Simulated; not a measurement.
## EuN: strain and displacement

```xyz
2
Lattice="0.0000 2.5347 2.5347 2.5347 0.0000 2.5347 2.5347 2.5347 0.0000" Properties=species:S:1:pos:R:3 pbc="T T T"
Eu    0.0000    0.0000    0.0000
N     2.5347    2.5347    2.5347
```

Atoms are numbered in the order listed.

The cell is the one relaxed in the Materials Project (mp-20340), not relaxed further here; entries there can be hypothetical.

Semilocal functionals without a Hubbard term describe localised f shells poorly; where the shell is localised, the real material differs.

Other magnetic orders may lie lower; this is the state that the run reached.

Spin–orbit coupling is left out, though it moves levels of the heavy atoms by tenths of an eV or more.

Level of theory: DFT, PBE, all-electron PAW with datasets made for the crystal, scalar-relativistic.


The unchanged cell is at -1.65 GPa.

In a metal, stresses and small energies carry noise from the k mesh.

x, y and z are the Cartesian axes of the cell as listed; fractional coordinates follow a strain, and an engineering shear is twice the off-diagonal strain component.

(1) With this change (xy engineering shear strain of -3 %), what becomes of the energy and stress and moment?

(2) With this change (z strained by -1.5 % at fixed volume), what becomes of the energy and stress and moment?

(3) With this change (atom 1 (Eu) moved by (0.1414, 0.1414, 0.0000) Å), what becomes of the energy and stress and forces and moment?

(4) What force constant does this one finite step give for Eu1 along its displacement (all its periodic images move with it)?

Answers

(1) Energy change +4 meV/atom; stress change (xx, yy, zz, yz, xz, xy) 0.04, 0.04, -0.04, 0.00, 0.00, 2.39 GPa, compression positive; moment 6.00 → 6.00 μB.

(2) Energy change +2 meV/atom; stress change (xx, yy, zz, yz, xz, xy) -0.90, -0.90, 2.14, 0.00, 0.00, 0.00 GPa, compression positive; moment 6.00 → 6.00 μB.

(3) Energy change +16 meV/atom; stress change (xx, yy, zz, yz, xz, xy) 1.52, 1.52, -0.56, 0.00, 0.00, -0.16 GPa, compression positive; change of the force on Eu1 (-0.257, -0.257, 0.000) eV/Å; moment 6.00 → 6.00 μB.

(4) k = −ΔF·u/|u|² = 1.82 eV/Å², so the force pulls the atom back.

Cost: 4 timed runs behind this (inputs of 2 atoms) took 29 to 72 s of wall time each, on one thread (processor not recorded). Launch command of the longest: `dft run input.yaml --threads 1 --pin off --max-ram 3072MiB --backend cpu --events-out ev --progress --plain --runs-dir out`. The program was a development build.
